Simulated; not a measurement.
Hg$_{2}$O:
```xyz
6
Lattice="5.1744 0.0000 0.0000 0.0000 5.1744 0.0000 0.0000 0.0000 5.1744" Properties=species:S:1:pos:R:3 pbc="T T T"
O      0.0000     0.0000     0.0000
O      2.5872     2.5872     2.5872
Hg     1.2936     1.2936     1.2936
Hg     3.8808     3.8808     1.2936
Hg     3.8808     1.2936     3.8808
Hg     1.2936     3.8808     3.8808
```

Relaxed with r²SCAN. Special points in fractions of this cell's reciprocal vectors: Γ (0.000, 0.000, 0.000); X (0.000, 0.500, 0.000); M (0.500, 0.500, 0.000); R (0.500, 0.500, 0.500).

### Question
List the band energies nearest the Fermi level at these points for r²SCAN with spin–orbit coupling in a plane-wave PAW code.

### Answer
In eV from the Fermi level; about four levels below and three above (degenerate sets whole), none deeper than 8.9 eV; points with the same levels are listed once.

```csv
k,below,above
Γ,-0.33 -0.33 -0.33 -0.33,1.47 1.47 1.47 1.47
X,-1.66 -1.66 -1.66 -1.66,1.11 1.11 1.11 1.11
M,-1.81 -1.81 -1.81 -1.81,0.24 0.24 0.24 0.24
R,-0.91 -0.91 -0.23 -0.23,0.33 0.33 0.33 0.33
```

Space group Pn-3m. The start of the workflow was typed in or built on a structure type; neither database checked (COD, Materials Project) lists it. Whether it is the stable phase at ambient conditions was not checked. The cell was relaxed with r²SCAN under the symmetry of its start; whether a distortion lowers the energy is not shown.

Potentials: the earlier of the program's two PAW sets. The files were generated under PBE; for other functionals the program regenerates the frozen cores, and for LDA and PBEsol the local potential too.
